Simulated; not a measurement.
Eu: collinear spin orders tried at one geometry (relaxed with r²SCAN), each a single point on a coarse k-mesh and not all checked for lower states; spin gives the starting moment in μB.

A:
```yaml
crystal:
  lattice:
    - [4.46253, 0.00000, 0.00000]
    - [0.00000, 4.46253, 0.00000]
    - [0.00000, 0.00000, 4.46253]
  atoms:
    - { symbol: Eu, position: [0.00000, 0.00000, 0.00000], spin: 7.7 }
    - { symbol: Eu, position: [0.50000, 0.50000, 0.50000], spin: -7.7 }
```

B:
```yaml
crystal:
  lattice:
    - [-2.23126, 2.23126, 2.23126]
    - [2.23126, -2.23126, 2.23126]
    - [2.23126, 2.23126, -2.23126]
  atoms:
    - { symbol: Eu, position: [0.00000, 0.00000, 0.00000], spin: 7.7 }
```

C:
```yaml
crystal:
  lattice:
    - [2.23126, -3.15548, 0.00000]
    - [2.23126, 3.15548, 0.00000]
    - [0.00000, 0.00000, 6.31096]
  atoms:
    - { symbol: Eu, position: [0.00000, 0.00000, 0.00000], spin: 7.7 }
    - { symbol: Eu, position: [0.50000, 0.50000, 0.50000], spin: -7.7 }
```

### Question
Put the candidates in order of energy, lowest first, for r²SCAN in a plane-wave PAW code.

### Answer
B (0 meV/atom), C (22 meV/atom), A (69 meV/atom)

Largest site moments (Löwdin): A 7.10, B 7.86, C 7.31 μB.

The 4f shell is in the valence, and the state reached may lie above the lowest one.

Space group Im-3m (bcc (W type)). The r²SCAN relaxation kept the symmetry of its start. The runs shown start from the moments given; the last run of the workflow is ferromagnetic, chosen from 3 collinear starts compared on coarse meshes (ties went to the first, and starts can fall back to one state), not a proven ground state. Textbook magnetic order: helical. The 4f shell is in the valence, and the state reached may lie above the lowest one. No Hubbard U is applied. Spin–orbit coupling is left out wherever it is not named.

Potentials: the later of the program's two PAW sets.
